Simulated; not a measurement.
TaGeN$_{4}$Si:
```yaml
crystal:
  lattice:
    - [3.02144, 0.00000, 0.00000]
    - [-1.51072, 2.61664, 0.00000]
    - [0.00000, 0.00000, 41.00000]
  atoms:
    - { symbol: N, position: [0.66667, 0.33333, 0.41218] }
    - { symbol: Si, position: [0.00000, 0.00000, 0.42367] }
    - { symbol: N, position: [0.00000, 0.00000, 0.46646] }
    - { symbol: Ta, position: [0.33333, 0.66667, 0.49680] }
    - { symbol: N, position: [0.00000, 0.00000, 0.52688] }
    - { symbol: Ge, position: [0.00000, 0.00000, 0.57263] }
    - { symbol: N, position: [0.66667, 0.33333, 0.58782] }
```
The layer is periodic in x and y and isolated along z.

In-plane strain on the PBE-relaxed layer, atoms relaxed; plane-wave PAW PBE. Strained cells keep their symmetry and size, so buckling under compression is not allowed; words on stability below refer to the unstrained layer. The two faces of this Janus layer have different work functions; the one listed is for the upper face, on the Ge side.

```
strain x / y (%)  ΔE (meV/atom)  tension xx (N/m)  tension yy (N/m)  thickness (Å)  work function (eV)
----------------  -------------  ----------------  ----------------  -------------  ------------------
-2 / -2                    18.0            -13.31            -13.31           7.28                5.86
-1 / 0                        ?                 ?                 ?              ?                   ?
0 / 0                       0.0              0.00              0.00           7.20                5.71
1 / 0                       1.6              4.54              1.42           7.18                5.69
2 / 2                         ?                 ?                 ?              ?                   ?
4 / 4                      63.1             20.52             20.52           7.06                5.58
```

**Question.** What belongs in the gaps?

**Answer.** 
- 2 / 2, ΔE (meV/atom): 16.5
- 2 / 2, tension xx (N/m): 11.22
- 2 / 2, tension yy (N/m): 11.22
- 2 / 2, thickness (Å): 7.13
- 2 / 2, work function (eV): 5.62
- -1 / 0, ΔE (meV/atom): 1.7
- -1 / 0, tension xx (N/m): -4.81
- -1 / 0, tension yy (N/m): -1.47
- -1 / 0, thickness (Å): 7.22
- -1 / 0, work function (eV): 5.74

Space group P3m1 (Janus MA2Z4-type). The layer was typed in or built on a layer type; whether it exists free-standing was not checked. Symmetry was held in the PBE relaxation; whether a distortion lowers the energy is not shown. The workflow began spin-polarised and lost its moments. The cell computed holds one Ta atom, so no antiferromagnetic order was within reach. Scalar-relativistic: spin–orbit coupling is off unless named, which matters more the heavier the elements.

Potentials: the later of the program's two PAW sets.
